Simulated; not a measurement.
Consider the following.

NiO:
```
CELL_PARAMETERS angstrom
      1.47384     0.85092     4.79310
     -1.47384     0.85092     4.79310
      0.00000    -1.70184     4.79310
ATOMIC_POSITIONS crystal
  Ni 0.00000 0.00000 0.00000
  O  0.25000 0.25000 0.25000
  Ni 0.50000 0.50000 0.50000
  O  0.75000 0.75000 0.75000
```
Starting moments (μB, in the order of the atoms Ni O Ni O): 1.5 0.0 -1.5 0.0.

This is the r²SCAN-relaxed structure. Cartesian axes are those of the cell as given.

Question: All from plane-wave PAW r²SCAN, unless another level is named. Predict the direct gap at the k-point of the conduction-band minimum.

Answer: 2.59 eV.

Question: Next, the hole effective mass?

Answer: 0.77, 0.92, 7.0 mₑ (principal values).

Question: Next, the electron effective mass?

Answer: 0.97, 1.1, 1.2 mₑ (principal values).

Question: Give the band gap.

Answer: 2.37 eV (indirect).

Question: Predict the conduction-band minimum.

Answer: off the standard path, at k = (0.266, 0.266, 0.479).

Space group R-3m (nearly rock salt). The cell lies within 0.08 Å of space group Fm-3m (rock salt), so the lower symmetry may be a remainder of the relaxation or due to the spin order. Symmetry was held in the r²SCAN relaxation, as lowered by the spin order. Magnetic state: antiferromagnetic, chosen from 3 collinear starts compared on coarse meshes (ties went to the first, and starts can fall back to one state), not a proven ground state. Textbook magnetic order: antiferromagnetic. Other orbital occupations within this spin state were not tried. No Hubbard U is applied.

Potentials: the later of the program's two PAW sets.
